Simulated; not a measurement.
The relaxed structure here is a generated cell of AlNi: the first start was made by placing the elements on the sites of a structure type, and the end was not matched to a known phase here, so it may be hypothetical. Known forms of AlNi include space group No. 221.

One stationary structure of AlNi. All values below come from r2SCAN (plane waves to 500 eV, PAW, scalar-relativistic).

```xyz
8
Lattice="4.6720 0.0000 0.0000 0.0000 4.1225 0.0000 0.0000 0.0000 4.9536" Properties=species:S:1:pos:R:3 pbc="T T T"
Al     4.0937     3.0919     4.3427
Al     2.9143     1.0306     1.8659
Al     1.7577     3.0919     3.0877
Al     0.5783     1.0306     0.6109
Ni     1.8893     3.0919     0.6450
Ni     0.4467     1.0306     3.1218
Ni     4.2253     3.0919     1.8318
Ni     2.7827     1.0306     4.3086
```

**Question.** Determine the symmetry and give the standard cell with its independent sites.

**Answer.** Space group Pnma (No. 62); a = 4.672 Å, b = 4.122 Å, c = 4.954 Å, α = β = γ = 90.00°

```
atom  site  symmetry       x       y       z
----  ----  --------  ------  ------  ------
Al      4c       .m.  0.1238  0.2500  0.1233
Ni      4c       .m.  0.0956  0.2500  0.6302
```

**Question.** Give the shortest distances between elements (the closest pairs, up to four, under 3.6 Å).

**Answer.** Al–Ni 2.44 Å; Ni–Ni 2.59 Å; Al–Al 2.65 Å.

```json
{
 "volume_per_atom": "11.93 Å³",
 "band_gap": "zero (metallic)",
 "Density of states at the Fermi level": "about 0.34 states/eV/atom (0.05 eV Fermi–Dirac broadening, 10×11×10 k-mesh)"
}
```

No spin polarisation in the result. A magnetic state may lie lower.

Small forces alone don't show a minimum, so the end can be a saddle point; its phonons would tell.

It was reached from a disturbed copy of a Fd-3m (No. 227) cell (AFLOW prototype AB_cF16_227_a_b (B32, as in NaTl)), against which it lies -0.23 eV/atom.
